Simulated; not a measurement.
**Question.** Write an input for a single-point calculation of RaCu with PBEsol (scalar-relativistic), a cutoff of 600 eV (density cutoff 5 times that), a Γ-centred 8×8×8 mesh and Gaussian smearing of 0.05 eV, without spin polarisation. Forces, stress and eigenvalues are wanted. The structure:
```
Ra Cu
1.0
     4.2224721407    0.0000000000    0.0000000000
     0.0000000000    4.2224721407    0.0000000000
     0.0000000000    0.0000000000    4.2224721407
Ra Cu
1 1
Direct
  0.0000000000 0.0000000000 0.0000000000
  0.5000000000 0.5000000000 0.5000000000
```

**Answer.** 
```yaml
crystal:
  lattice:
    - [4.2224721407, 0.0, 0.0]
    - [0.0, 4.2224721407, 0.0]
    - [0.0, 0.0, 4.2224721407]
  atoms:
    - { symbol: Ra, position: [0.0, 0.0, 0.0] }
    - { symbol: Cu, position: [0.5, 0.5, 0.5] }
basis:
  ecutwfc: 600
  ecutrho_ratio: 5
kpoints:
  mp_grid: { grid: [8, 8, 8] }
hamiltonian:
  xc: pbesol
scf:
  occupations: { method: gaussian, width: 0.05 }
output:
  forces: true
  stress: true
  eigenvalues: true
```

Launched as:
```sh
dft run input.yaml --threads 4 --pin off --max-ram 4096MiB --backend cpu --events-out ev --progress --plain --runs-dir out
```

Run as written, it has 39 valence electrons, 2517 plane waves at Γ, 48 symmetry operations and 35 irreducible k-points; it took 12 SCF iterations in all. 

The cell came from substitution into a structure type; no database entry of this phase was matched, which doesn't show that none exists.

The PBEsol single point behind this (2 atoms in its input) took 6 s of wall time on 4 threads (processor not recorded). The program was a development build.
